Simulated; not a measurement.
SnSe2 (R3m), relaxed with r²SCAN+D4 (plane waves, PAW): a = 3.782 Å, b = 3.782 Å, c = 18.358 Å, α = 90.00°, β = 90.00°, γ = 120.00°.

```
Property        Result
--------------  ------
ΔH_f (eV/atom)   -0.17
```

Question: The same phase is relaxed and computed with LDA in the same code. What are the cell and these values now?

Answer: a = b = 3.805 Å, c = 16.775 Å, α = β = 90.00°, γ = 120.00°.

ΔH_f (eV/atom): -0.15

Constructed cells (a structure type filled with these elements, in neither database checked): SnSe2, R3m (Sn on 3a, Se on 3a, Se on 3a). Weakly bound layers, chains or molecules computed without a dispersion correction, so cells and soft constants are ill determined: SnSe2, R3m (Sn on 3a, Se on 3a, Se on 3a) with LDA. All cells were relaxed under the symmetry of their starts (and spin orders); stability against distortions was not tested throughout. Spin–orbit coupling is left out wherever it is not named.

Potentials: the earlier of the program's two PAW sets. The files were generated under PBE; for other functionals the program regenerates the frozen cores, and for LDA and PBEsol the local potential too.

The program is a plane-wave DFT code.

Formation energies count from the lowest solids of the elements computed at the same level, not from gases.
